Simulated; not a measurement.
## Coordination and S-33 quadrupole coupling in YMgCrS4

Cell: a computed structure from the Materials Project (it need not be an observed phase), atoms as given.

Space group Imma (No. 74); a = 7.5026, b = 7.6516, c = 10.6867 Å.

```csv
site,Wyckoff,site symmetry,x,y,z
Y,4b,2/m..,0.5000,0.0000,0.0000
Mg,4e,mm2,0.0000,0.2500,0.1237
Cr,4d,.2/m.,0.2500,0.2500,0.7500
S7,8h,m..,0.5000,0.4655,0.7456
S8,8i,.m.,0.7500,0.2500,0.5206
```

One atom of each set is listed; the run and its k-mesh use a cell of 14 atoms with edges of 7.57, 7.57, 7.57 Å.

Method: Kohn–Sham DFT, r2SCAN, plane waves and PAW, scalar-relativistic, collinear spin, 500 eV cutoff, Γ-centred 5×5×5 k-points, Fermi–Dirac smearing 0.02 eV. Start moments as typed (μB): 3 on each Cr, none on the rest.

Q(S-33) = -69.40 mb.

Question: Order the S environments from the weakest to the strongest quadrupole coupling.
A. S7: 2 Cr at 2.50 Å, 1 Mg at 2.54 Å, 1 Y at 2.73 Å
B. S8: 1 Mg at 2.43 Å, 1 Cr at 2.45 Å, 2 Y at 2.69 Å

Answer: B (11.0 MHz, η = 0.43), A (12.5 MHz, η = 0.02).

Like point charges on the first shell alone (each adding as 1/d³) would put S8 above S7: the covalent part of each bond and the atoms beyond the first shell count as well.

The program didn't check the stability of this electronic state in full, so a lower one may lie near. Without spin–orbit coupling (the program notes it for Y) the gradients can shift by some per cent, and by up to a factor of two, as the program warns. All moments are parallel here, as the start or the cell imposes; many such compounds order antiparallel, where fields and spin densities carried over to other atoms largely cancel. The magnetic order is the one that the run reached from its start moments, not necessarily the measured one.

The run behind this (14 atoms in its input) needed 4.8 min (wall time) on one thread of Intel Xeon Platinum 8259CL (Skylake/Cascade Lake), with a peak memory of 2.3 GiB. Command: `dft run input.yaml --threads 1 --pin off --max-ram 3072MiB --backend cpu --events-out ev --progress --plain --runs-dir out`. The host was shared with other jobs. The program was a development build.
